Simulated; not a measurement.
# Sb₂Ru at several levels of theory

One geometry, relaxed with PBE, and single points on it; plane waves with PAW potentials, scalar-relativistic unless the row names spin-orbit coupling. No spin polarisation. Meshes are on the primitive cell of 6 atoms. Gaps are the least over mesh and band path; pressure is positive in compression. Smearing is Gaussian, 0.10 eV.

```cif
data_structure
_symmetry_space_group_name_H-M 'P 1'
_symmetry_Int_Tables_number 1
_cell_length_a 6.0235
_cell_length_b 6.7488
_cell_length_c 3.2262
_cell_angle_alpha 90.000
_cell_angle_beta 90.000
_cell_angle_gamma 90.000
_cell_volume 131.15
loop_
_atom_site_label
_atom_site_type_symbol
_atom_site_fract_x
_atom_site_fract_y
_atom_site_fract_z
_atom_site_occupancy
Sb1 Sb 0.18235 0.35771 0.00000 1
Sb2 Sb 0.81765 0.64229 0.00000 1
Sb3 Sb 0.68235 0.14229 0.50000 1
Sb4 Sb 0.31765 0.85771 0.50000 1
Ru1 Ru 0.00000 0.00000 0.00000 1
Ru2 Ru 0.50000 0.50000 0.50000 1
```

```csv
level,cutoff (eV),k mesh,gap (eV),pressure (GPa),rough cost with bands (core-min)
PBE,420,6×6×12,0,0.0,4
```

Q: What do r2SCAN, PBE with spin-orbit coupling, PBEsol give on the same cell?

A:
| level | cutoff (eV) | k mesh | gap (eV) | pressure (GPa) | rough cost with bands (core-min) |
| --- | --- | --- | --- | --- | --- |
| r2SCAN | 500 | 6×6×12 | 0.18 | -2.1 | 7 |
| PBE with spin-orbit coupling | 420 | 6×6×12 | 0.06 | 0.1 | 18 |
| PBEsol | 420 | 6×6×12 | 0 | -4.8 | 4 |

Spin-orbit coupling is left out except in a row that names it, which matters for the bands of heavy elements.

Hardware for the timed runs behind this: 2 threads of Arm Neoverse V1. The hosts were shared, and the program was a development build.
